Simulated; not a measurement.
A starting guess for BIr:

```yaml
crystal:
  lattice:
    - [2.69212, 0.00000, 0.00000]
    - [0.00000, 2.69212, 0.00000]
    - [0.00000, 0.00000, 2.69212]
  atoms:
    - { symbol: Ir, position: [0.00000, 0.00000, 0.00000] }
    - { symbol: B, position: [0.50000, 0.50000, 0.50000] }
```

Problem. What pressure does PBE (plane waves, PAW) find here?

Solution. 18.6 GPa.

Problem. Cell and atoms are relaxed under the start's symmetry. What changes?

Solution. The volume grows by 5.0 % and the energy changes by -27 meV/atom; space group Pm-3m. Structure at the end of this first relaxation, on a coarse k-mesh:
```yaml
crystal:
  lattice:
    - [2.73593, 0.00000, 0.00000]
    - [0.00000, 2.73593, 0.00000]
    - [0.00000, 0.00000, 2.73593]
  atoms:
    - { symbol: Ir, position: [0.00000, 0.00000, 0.00000] }
    - { symbol: B, position: [0.50000, 0.50000, 0.50000] }
```

A made-up cell: these elements were put on the sites of a structure type; neither database checked (COD, Materials Project) lists it. Whether it is the stable phase at ambient conditions was not checked. Symmetry was held in the PBE relaxation; its stability against distortions is not shown here. No spin polarisation was allowed. Spin–orbit coupling is left out wherever it is not named.

Potentials: the earlier of the program's two PAW sets.
